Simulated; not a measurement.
An input (plane waves, PAW) for RaTe (CsCl-type structure) that has something wrong with it:

```yaml
crystal:
  lattice:
    - [4.2593565691, 0.0, 0.0]
    - [0.0, 4.2593565691, 0.0]
    - [0.0, 0.0, 4.2593565691]
  atoms:
    - { symbol: Ra, position: [0.0, 0.0, 0.0] }
    - { symbol: Te, position: [0.5, 0.5, 0.5] }
basis:
  ecutwfc: 600
  ecutrho_ratio: 5
kpoints:
  mp_grid: { grid: [6, 6, 6] }
hamiltonian:
  xc: pbesol
scf:
  occupations: { method: gaussian, width: 0.05 }
  max_iter: 3
output:
  forces: true
  stress: true
```

Launched as:
```sh
dft run input.yaml --threads 4 --pin off --max-ram 4096MiB --backend cpu --events-out ev --progress --plain --runs-dir out
```

**Question.** What is wrong with it?

**Answer.** Too few SCF iterations. Against the sound input: scf.max_iter: 3.

What the program printed:

SCF trace (energy estimate counted from the last row):
| iteration | ΔE (eV) | density residual (eV) |
| --- | --- | --- |
| 1 | -1.339 | 3.55e0 |
| 2 | -0.136 | 3.73e-1 |
| 3 | 0.000 | 2.44e-2 |

```
Error: did not converge after 3 iterations: dr2 = 2.44e-2 (threshold 1.00e-7), under the density mixer `msr1`, which `scf.mixing.algorithm: auto` chose by the deck's other keys (type `scf.mixing.algorithm: msr1` to keep it); raise `scf.max_iter`, which need not help a stalled SCF, or adjust the mixing (`scf.mixing`) or, under a smearing, its width (`scf.occupations.width`, in either direction: another width is another result); this SCF holds its density and magnetisation to the symmetry operations that it keeps, and cannot end on a state that breaks one of them: if the state sought breaks one, re-run with `crystal.symmetry.detect: false`, without `crystal.symmetry.time_reversal: true`, on a non-collinear deck whose state breaks time reversal, with `crystal.symmetry.time_reversal: false` beside it (there exact exchange or a DFT+U term alone can polarise the run; a magnetic state wants starting …
```

The run ended without convergence. It took about 1.5 core-seconds on a shared host. The run before the change (PBEsol, 600 eV, 6×6×6 mesh) gave:

| run | P (GPa) | gap on the mesh (eV) | cell moment (μB) | largest force component (eV/Å) |
| --- | --- | --- | --- | --- |
| sound | 0.0 | 1.03 | – | 0.000 |

This is a trial structure: the heavier alkaline earths' oxides and chalcogenides take the rock-salt structure.

Of that run: Semilocal functionals underestimate band gaps, commonly by a third or more.
